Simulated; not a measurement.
SrZn₂As₂:
```cif
data_As2SrZn2
_chemical_formula_sum 'Sr1 Zn2 As2'
_space_group_name_H-M_alt 'P 1'
_space_group_IT_number 1
_cell_length_a 4.25669
_cell_length_b 4.25669
_cell_length_c 7.30750
_cell_angle_alpha 90.000
_cell_angle_beta 90.000
_cell_angle_gamma 120.000
loop_
_space_group_symop_operation_xyz
  'x, y, z'
loop_
_atom_site_label
_atom_site_type_symbol
_atom_site_fract_x
_atom_site_fract_y
_atom_site_fract_z
_atom_site_occupancy
Sr1 Sr 0.00000 0.00000 0.00000 1
Zn1 Zn 0.66667 0.33333 0.37054 1
Zn2 Zn 0.33333 0.66667 0.62946 1
As1 As 0.66667 0.33333 0.72931 1
As2 As 0.33333 0.66667 0.27069 1
```

Relaxed with PBE.

### Question
Which orbitals make up the states near the band edges in PBE in a plane-wave PAW code?

### Answer
Top 1 eV of the valence band: As 4p 87 %, outside the projected shells 7 %. Bottom 1 eV of the conduction band: Zn 4s 30 %, As 4p 15 %, outside the projected shells 48 %. Projections are on Löwdin-orthogonalised atomic valence shells; empty p or d shells of many metals are not among them.

### Question
Tabulate the density of states.

### Answer
States/eV per cell of 5 atoms, in 0.25 eV bins, energy from the valence-band maximum.

| E (eV) | total | Zn 3d | As 4p | Zn 4s |
|---|---|---|---|---|
| -7.85 | 0.00 | 0.00 | 0.00 | 0.00 |
| -7.60 | 0.00 | 0.00 | 0.00 | 0.00 |
| -7.35 | 13.55 | 12.82 | 0.53 | 0.15 |
| -7.10 | 46.73 | 45.42 | 0.86 | 0.20 |
| -6.85 | 19.71 | 18.89 | 0.16 | 0.08 |
| -6.60 | 0.00 | 0.00 | 0.00 | 0.00 |
| -6.35 | 0.00 | 0.00 | 0.00 | 0.00 |
| -6.10 | 0.00 | 0.00 | 0.00 | 0.00 |
| -5.85 | 0.00 | 0.00 | 0.00 | 0.00 |
| -5.60 | 0.00 | 0.00 | 0.00 | 0.00 |
| -5.35 | 0.29 | 0.01 | 0.17 | 0.09 |
| -5.10 | 2.19 | 0.09 | 1.24 | 0.75 |
| -4.85 | 3.15 | 0.20 | 1.69 | 0.99 |
| -4.60 | 3.58 | 0.25 | 1.92 | 0.96 |
| -4.35 | 3.35 | 0.19 | 1.87 | 0.76 |
| -4.10 | 1.06 | 0.05 | 0.60 | 0.24 |
| -3.85 | 0.58 | 0.03 | 0.35 | 0.14 |
| -3.60 | 0.76 | 0.02 | 0.54 | 0.11 |
| -3.35 | 0.91 | 0.02 | 0.69 | 0.09 |
| -3.10 | 1.45 | 0.04 | 1.12 | 0.09 |
| -2.85 | 1.98 | 0.05 | 1.56 | 0.09 |
| -2.60 | 4.09 | 0.08 | 3.40 | 0.09 |
| -2.35 | 3.75 | 0.09 | 3.14 | 0.07 |
| -2.10 | 2.62 | 0.08 | 2.17 | 0.05 |
| -1.85 | 3.38 | 0.10 | 2.81 | 0.06 |
| -1.60 | 3.50 | 0.11 | 2.96 | 0.05 |
| -1.35 | 4.48 | 0.15 | 3.84 | 0.04 |
| -1.10 | 3.33 | 0.11 | 2.89 | 0.02 |
| -0.85 | 1.81 | 0.06 | 1.57 | 0.01 |
| -0.60 | 1.14 | 0.04 | 1.00 | 0.00 |
| -0.35 | 0.49 | 0.02 | 0.44 | 0.00 |
| -0.10 | 0.11 | 0.00 | 0.10 | 0.00 |
| 0.15 | 0.00 | 0.00 | 0.00 | 0.00 |
| 0.40 | 0.03 | 0.00 | 0.00 | 0.02 |
| 0.65 | 0.09 | 0.00 | 0.01 | 0.06 |
| 0.90 | 0.39 | 0.00 | 0.06 | 0.15 |
| 1.15 | 1.15 | 0.01 | 0.17 | 0.27 |
| 1.40 | 1.83 | 0.01 | 0.27 | 0.39 |
| 1.65 | 2.54 | 0.01 | 0.37 | 0.56 |
| 1.90 | 2.49 | 0.01 | 0.35 | 0.56 |
| 2.15 | 4.06 | 0.01 | 0.56 | 0.88 |
| 2.40 | 3.32 | 0.01 | 0.51 | 0.71 |
| 2.65 | 3.08 | 0.01 | 0.49 | 0.66 |
| 2.90 | 3.26 | 0.01 | 0.53 | 0.72 |
| 3.15 | 3.82 | 0.01 | 0.47 | 0.58 |
| 3.40 | 3.11 | 0.01 | 0.31 | 0.33 |
| 3.65 | 3.42 | 0.01 | 0.29 | 0.28 |
| 3.90 | 3.30 | 0.00 | 0.22 | 0.19 |
| 4.15 | 3.72 | 0.01 | 0.23 | 0.17 |
| 4.40 | 4.01 | 0.01 | 0.24 | 0.18 |
| 4.65 | 4.14 | 0.01 | 0.26 | 0.17 |
| 4.90 | 3.54 | 0.00 | 0.21 | 0.14 |

Space group P-3m1. The workflow started from a Materials Project entry (that database holds measured and hypothetical structures alike); the Crystallography Open Database copy checked does not list it. Whether it is the stable phase at ambient conditions was not checked. The cell was relaxed with PBE under the symmetry of its start; whether a distortion lowers the energy is not shown. Scalar-relativistic: spin–orbit coupling is off unless named, which matters more the heavier the elements.

Potentials: the later of the program's two PAW sets.
